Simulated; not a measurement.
Computed frozen-phonon scan: TaC (rock salt)

Starting cell, TaC (rock salt):

```yaml
crystal:
  lattice:
    - [0.00000, 4.47586, 4.47586]
    - [2.23793, 2.23793, 4.47586]
    - [2.23793, 2.23793, 0.00000]
  atoms:
    - { symbol: C, position: [0.00000, 0.00000, 0.00000] }
    - { symbol: C, position: [0.50000, 0.00000, 0.00000] }
    - { symbol: Ta, position: [0.00000, 0.50000, 0.50000] }
    - { symbol: Ta, position: [0.50000, 0.50000, 0.50000] }
```

A phonon eigenvector at X = (0.5, 0.5, 0.0) is frozen into this cell: atom i moves by Q times the vector below, so Q is the largest atomic displacement, in Å. The cell is held. (q is in reciprocal vectors of the primitive cell; the cell shown is doubled to hold the pattern.)

```csv
atom,x,y,z
C1,0.000,0.000,1.000
C2,0.000,0.000,-1.000
Ta3,0.000,0.000,-0.018
Ta4,0.000,0.000,0.018
```

Calculation: PBE (plane waves to 420 eV, PAW, scalar-relativistic). k mesh 18×18×18 (Γ-centred), Fermi-Dirac smearing 0.05 eV. Energies are smeared free energies. Compression counts positive. With partly filled bands, energies and forces of such displacements shift with the k mesh and the smearing. Spin-orbit coupling is left out, though Ta is heavy. TaC is run without spin polarisation. TaC was relaxed with its symmetry unable to fall. ΔE is measured from the undisplaced structure.

```csv
Q (Å),ΔE (meV/cell),P (GPa),−dE/dQ from forces (eV/Å)
-0.100,165,1.5,3.337
-0.083,115,1.0,2.764
-0.067,73,0.6,2.202
-0.050,41,0.3,1.647
-0.033,18,0.1,1.097
-0.017,5,0.0,0.548
0.000,0,0.0,0.000
0.017,5,0.0,-0.548
0.033,18,0.1,-1.097
0.050,41,0.3,-1.647
0.067,73,0.6,-2.202
0.083,115,1.0,-2.764
0.100,165,1.5,-3.337
```

Key numbers:

- Energy at Q = 0.100 Å: 165 meV/cell
- Space group of the distorted cell: P4/nmm (No. 129), lowered from Fm-3m
- Symmetry of the curve: even: the same for both signs
- Shape of the curve: a single well with its minimum at or next to zero displacement
- Harmonic wavenumber from the curvature (finite differences): 609 cm⁻¹
- Wavenumber by perturbation theory (DFPT, on another k mesh): 606 cm⁻¹

(For displaced atoms, the force is minus the slope of the energy, and its curvature is a force constant, which sets phonon frequencies.)
